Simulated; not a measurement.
hypothetical WGe2 (fluorite type, space group Fm-3m)

```xyz
3
Lattice="0.0000 3.0632 3.0632 3.0632 0.0000 3.0632 3.0632 3.0632 0.0000" Properties=species:S:1:pos:R:3 pbc="T T T"
W      0.0000     0.0000     0.0000
Ge     1.5316     1.5316     1.5316
Ge     4.5947     4.5947     4.5947
```

This relaxed cell (volume V₀) is scaled evenly in all directions, its shape held. Symmetry pins the atoms to their sites.

Method: PBE (plane waves to 420 eV, PAW, scalar-relativistic). k mesh 13×13×13 (Γ-centred), Fermi-Dirac smearing 0.05 eV. Energies are smeared free energies. Spin-orbit coupling is left out, though W is heavy. WGe2 is run without spin polarisation. WGe2 was placed on the fluorite prototype; in this space group it isn't among the measured cells at hand, so it is a hypothetical phase, unless it forms under other conditions. WGe2 was relaxed with its symmetry unable to fall. The zero of ΔE is the relaxed starting cell. The last digit holds for this mesh only.

```
V (Å³/atom)  ΔE (meV/atom)
-----------  -------------
17.245                86.1
17.724                46.1
18.203                19.5
18.682                 4.6
19.161                 0.0
19.640                 4.2
20.119                16.2
20.598                34.9
21.077                59.5
```

### Question
What is the fitted pressure derivative B₀′?

### Answer
4.5.

### Question
What bulk modulus B₀ follows from a third-order Birch-Murnaghan fit?

### Answer
119 GPa. Check by three points about V = 19.161 Å³/atom, step 0.958: d²E/dV² ≈ (19 − 2·0 + 16) meV / 0.958² = 0.0381 eV/Å⁶, and V·d²E/dV² × 160.2 = 117 GPa.

(Under strain, the slope of the energy per volume gives the stress and its curvature an elastic modulus.)
